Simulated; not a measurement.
Infrared lines of transverse zone-centre modes from the unnamed program at the r²SCAN+D4 level (PAW):

ω (cm⁻¹): 51 (vw), 93 (w), 118 (m), 125 (vw), 151 (vw), 177 (m), 211 (m), 283 (vs), 286 (m), 384 (s), 397 (vs)

**Question.** Pick the material that matches.
(A) SnS, Pnma (Sn on 4c, S on 4c)
(B) GeSe, Pnma (Ge on 4c, Se on 4c)
(C) ZrCl4, P2/c (Zr on 2e, Cl on 4g, Cl on 4g)
(D) AgI, P6_3mc (Ag on 2a, Ag on 2b, I on 2a, I on 2b)

**Answer.** C, ZrCl4, P2/c (Zr on 2e, Cl on 4g, Cl on 4g)

The workflow started from a Materials Project entry (that database holds measured and hypothetical structures alike); the Crystallography Open Database files this formula in space group No. 13, but the cells were not matched. Whether it is the stable phase at ambient conditions was not checked. Symmetry was held in the r²SCAN+D4 relaxation; its stability against distortions is not shown here. No spin polarisation was allowed.

Potentials: the earlier of the program's two PAW sets. The files were generated under PBE; for other functionals the program regenerates the frozen cores, and for LDA and PBEsol the local potential too.
